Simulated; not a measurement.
An elastic tensor (GPa, Voigt order, standard axes) from the unnamed program at the PBEsol level (PAW):

```
  357    161    100   18.4   -5.4    0.0
  161    357    100  -18.4    5.4    0.0
  100    100    262    0.0    0.0    0.0
 18.4  -18.4    0.0   25.8    0.0    5.4
 -5.4    5.4    0.0    0.0   25.8   18.4
  0.0    0.0    0.0    5.4   18.4   98.0
```

Task: Which compound is it?
A) ZnGeO3, R-3 (Zn on 6c, Ge on 6c, O on 18f)
B) Si, R-3 (Si on 18f, Si on 6c)
C) Al2O3, corundum
D) CsGeI3, R3m (I on 9b, Cs on 3a, Ge on 3a)

Result: A, ZnGeO3, R-3 (Zn on 6c, Ge on 6c, O on 18f)

The workflow started from a Materials Project entry (that database holds measured and hypothetical structures alike); the Crystallography Open Database copy checked does not list it. Whether it is the stable phase at ambient conditions was not checked. The cell was relaxed with PBEsol under the symmetry of its start; whether a distortion lowers the energy is not shown.

Potentials: the later of the program's two PAW sets.
